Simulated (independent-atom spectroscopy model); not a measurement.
## GdSBr: photoelectron survey

Material: GdSBr, density 5.581 g/cm³ (from a DFT-relaxed cell). Simulated survey. Each area is atoms × Dirac-Hartree-Slater cross section × dipole angular factor (unpolarised light) × TPP-2M mean free path, with flat transmission and tabulated elemental binding energies, so there are no chemical shifts. The TPP-2M gap parameter is set to 0, which shortens the paths if the solid is an insulator. Listed are full shells bound by more than 14 eV, with kinetic energy above 150 eV and area above 1 % of the strongest (a doublet is listed only if both partners pass the cuts on binding and kinetic energy, and then whole if its stronger partner passes 1 %); Auger lines and the 2s levels of N, O and F are left out, and shallow levels are bands in real solids.

Input settings:

```yaml
task: "xps"
elements: ["Gd", "S", "Br"]
counts: [1, 1, 1]
density: 5.581   # g/cm^3
photon_energy: 1486.7   # eV
source_analyser_angle: 54.7   # deg
valence_electrons: 22
tpp_gap_parameter: 0.0   # eV
```

Conditions: photon energy 1486.7 eV, 54.7° between source and analyser.

```tsv
binding energy (eV)	assignment	relative intensity
20.0	Gd 5p	5.8
27.0	Br 4s	1.3
36.0	Gd 5s	2.0
69.0	Br 3d5/2	11.2
70.0	Br 3d3/2	7.7
142.6	Gd 4d	66.3
162.5	S 2p3/2	7.0
163.6	S 2p1/2	3.6
182.0	Br 3p3/2	20.8
189.0	Br 3p1/2	10.8
230.9	S 2s	8.8
257.0	Br 3s	9.3
271.0	Gd 4p3/2	23.0
286.0	Gd 4p1/2	10.3
378.6	Gd 4s	8.4
1189.6	Gd 3d5/2	100.0
1221.9	Gd 3d3/2	64.5
```

**Question.** How do the shares of the listed intensity compare with the atomic fractions?

**Answer.** Gd: 77.7 % of the intensity, 33.3 % of the atoms; Br: 16.9 % of the intensity, 33.3 % of the atoms; S: 5.4 % of the intensity, 33.3 % of the atoms. Subshell cross sections and mean free paths differ from peak to peak.
